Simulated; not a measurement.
KHgAs:
```xyz
6
Lattice="4.6103 0.0000 0.0000 -2.3052 3.9927 0.0000 0.0000 0.0000 10.2458" Properties=species:S:1:pos:R:3 pbc="T T T"
K      0.0000     0.0000     5.1229
K      0.0000     0.0000     0.0000
Hg     2.3052     1.3309     2.5615
Hg     0.0000     2.6618     7.6844
As     2.3052     1.3309     7.6844
As     0.0000     2.6618     2.5615
```

Relaxed with PBE (plane waves, PAW). Indices refer to the conventional cell of P6_3/mmc, a = b = 4.6103 Å, c = 10.2458 Å, α = β = 90.00°, γ = 120.00°.

**Question.** Simulate the powder diffraction pattern (Cu Kα, λ = 1.54184 Å; lines above 1 %) up to 2θ = 90°.

**Answer.** Simulated powder pattern, Cu Kα, λ = 1.54184 Å (kinematic, ideal powder, no thermal factors, no anomalous dispersion; the 30 strongest lines at most, above 1 %, up to 2θ = 90°):

```
2θ (°)  d (Å)  I/Imax (%)         hkl
------  -----  ----------  ----------
17.31   5.123          90      (0002)
22.27   3.993          25  (1 0 -1 0)
23.92   3.720          51  (1 0 -1 1)
28.34   3.149         100  (1 0 -1 2)
34.56   2.595          21  (1 0 -1 3)
35.03   2.561          30      (0004)
39.08   2.305          66  (1 1 -2 0)
41.90   2.156          11  (1 0 -1 4)
43.03   2.102          57  (1 1 -2 2)
46.34   1.959         9.4  (2 0 -2 1)
48.97   1.860          22  (2 0 -2 2)
50.03   1.823         7.6  (1 0 -1 5)
53.14   1.723         6.4  (2 0 -2 3)
53.48   1.713          53  (1 1 -2 4)
53.67   1.708         5.1      (0006)
58.81   1.570          12  (1 0 -1 6)
62.18   1.493         8.1  (2 1 -3 1)
64.36   1.448          19  (2 1 -3 2)
67.90   1.380         6.3  (2 1 -3 3)
68.37   1.372          15  (1 1 -2 6)
70.80   1.331          11  (3 0 -3 0)
72.73   1.300         4.7  (2 1 -3 4)
72.89   1.298         6.5  (2 0 -2 6)
73.52   1.288          12  (3 0 -3 2)
78.76   1.215         4.3  (2 1 -3 5)
81.50   1.181          16  (3 0 -3 4)
83.96   1.153         7.4  (2 2 -4 0)
85.96   1.131         8.6  (2 1 -3 6)
86.56   1.124         8.4  (2 2 -4 2)
87.04   1.120          14  (1 1 -2 8)
```

The first step of the workflow began from a Materials Project structure, measured or hypothetical; the Crystallography Open Database files this formula in space group No. 194, but the cells were not matched. Whether it is the stable phase at ambient conditions was not checked. Symmetry was held in the PBE relaxation; of distortions, only those at the zone centre were tested. Spin–orbit coupling is left out wherever it is not named.

Potentials: the later of the program's two PAW sets.
